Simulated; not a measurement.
The start is a generated cell, Hf placed in the AFLOW prototype A_hP4_194_f (as in C). Cell shape, volume and atoms are optimised at zero target pressure with r2SCAN (plane waves to 500 eV, PAW, scalar-relativistic). First-step values are on the input's coarse k-mesh.

Input (later rounds restart from its end on a renewed k-mesh):
Input:
```yaml
crystal:
  lattice:
    - [3.961339, 0, 0]
    - [-1.9806695, 3.4306202, 0]
    - [0, 0, 6.6069701]
  atoms:
    - { symbol: Hf, position: [0.33333333, 0.66666667, 0.05995] }
    - { symbol: Hf, position: [0.66666667, 0.33333333, 0.55995] }
    - { symbol: Hf, position: [0.66666667, 0.33333333, 0.94005] }
    - { symbol: Hf, position: [0.33333333, 0.66666667, 0.44005] }
basis: { ecutwfc: 500, ecutrho_ratio: 4, xc_grid: 4, fft_grid_basis: typed }
kpoints: { mp_grid: { grid: [10, 10, 5] } }
hamiltonian:
  xc: r2scan
  dispersion: none
  pseudopotentials: { kind: paw }
scf: { occupations: { method: fermi_dirac, width: 0.05 } }
relax: { f_tol: 0.01, max_steps: 100, cell: { stress_tol: 0.02 } }
output: { forces: true, stress: true }
```

What symmetry does the relaxed structure have?

The space group goes from P6₃/mmc (No. 194) to P6/mmm (No. 191), with 2 atoms in the primitive cell.

By how much does the energy per atom fall from start to end?

About 1.7 eV/atom.

How does the volume per atom move from start to end?

+38.4 %, from 22.45 to 31.07 Å³/atom.

How do the shortest distances between atoms change?

The closest pairs of elements (up to four, under 3.6 Å), start → end: Hf–Hf 2.42 → 2.72 Å.

What band gap does the relaxed structure have at this level?

Zero (metallic).

Write out the relaxed structure.


```cif
data_Hf2
_chemical_formula_sum 'Hf2'
_space_group_name_H-M_alt 'P6/mmm'
_space_group_IT_number 191
_space_group_name_Hall '-P 6 2'
_cell_length_a 5.13783
_cell_length_b 5.13783
_cell_length_c 2.71836
_cell_angle_alpha 90.000
_cell_angle_beta 90.000
_cell_angle_gamma 120.000
loop_
_atom_site_label
_atom_site_type_symbol
_atom_site_symmetry_multiplicity
_atom_site_Wyckoff_symbol
_atom_site_fract_x
_atom_site_fract_y
_atom_site_fract_z
_atom_site_occupancy
Hf1 Hf 2 c 0.33333 0.66667 0.00000 1
```

Final values are on a 11×11×17 k-mesh of the relaxed cell. The start holds a very short contact (Hf–Hf 2.42 Å). No spin polarisation in the result.

The run could not lower the symmetry of its start; a shaken copy of this end point relaxes with r2SCAN to Fm-3m (No. 225), 1.79 eV/atom lower.

The relaxed structure here is a generated cell of Hf: the first start was made by placing the elements on the sites of a structure type, and the end was not matched to a known phase here, so it may be hypothetical. Known forms of Hf include space group No. 194.
